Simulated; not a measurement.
Data:

LaScHO₂:
Space group P4/mmm (No. 123); a = b = 4.136 Å, c = 3.745 Å, α = β = γ = 90.00°

```
atom  site  symmetry       x       y       z
----  ----  --------  ------  ------  ------
La      1d     4/mmm  0.5000  0.5000  0.5000
Sc      1a     4/mmm  0.0000  0.0000  0.0000
O       2f      mmm.  0.0000  0.5000  0.0000
H       1b     4/mmm  0.0000  0.0000  0.5000
```

This is the r²SCAN-relaxed structure.

Problem. All from DFT-r²SCAN with PAW potentials, unless another level is named. Give the electronic character.

Solution. metallic (no gap).

Problem. Next, the density of states at the Fermi level?

Solution. 0.64 states/eV per atom (mean over ±0.08 eV).

Problem. Predict the formation energy from the elements (no fitted shifts).

Solution. -2.56 eV/atom.

Problem. What about the gap with spin–orbit coupling?

Solution. none (metallic).

The start of the workflow was typed in or built on a structure type; neither database checked (COD, Materials Project) lists it. Whether it is the stable phase at ambient conditions was not checked. The r²SCAN relaxation kept the symmetry of its start; its stability against distortions is not shown here. The run is not spin-polarised. With an odd number of electrons in the cell and no spin polarisation, the count alone makes it a metal. The references are the lowest solids computed at this level, not always the standard phases (solids in place of the gases). Spin–orbit coupling is left out wherever it is not named.

Potentials: the earlier of the program's two PAW sets. The files were generated under PBE; for other functionals the program regenerates the frozen cores, and for LDA and PBEsol the local potential too.
